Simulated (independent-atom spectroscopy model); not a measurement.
Calculated for a thin film: kinematic factor at the mean atomic weight, Rutherford cross section in the laboratory frame with L'Ecuyer screening, area = atoms × cross section. Energy loss, isotope splitting and nuclear resonances are left out, resolution is ideal, and atoms about as light as the ion give no peak. Conditions: 2 MeV ⁴He ions, scattering angle 150°.

Task: Which composition gives this spectrum?

```tsv
energy (keV)	relative intensity
770	4.7
1231	4.5
1835	100.0
```

In this model the signal per atom, relative to the largest, is 0.0118 for the peak at 770, 0.0452 for the peak at 1231, 1.00 for the peak at 1835.

A. Yb₂PO₃
B. Yb₂PO₂
C. Yb₂P₂O₅
D. YbPO₄

Result: D. Assignments: 770 O, 1231 P, 1835 Yb. Intensity over signal per atom gives O 4.7/0.0118 ≈ 400, P 4.5/0.0452 ≈ 100, Yb 100.0/1.00 ≈ 100, in the ratio 4 : 1 : 1.
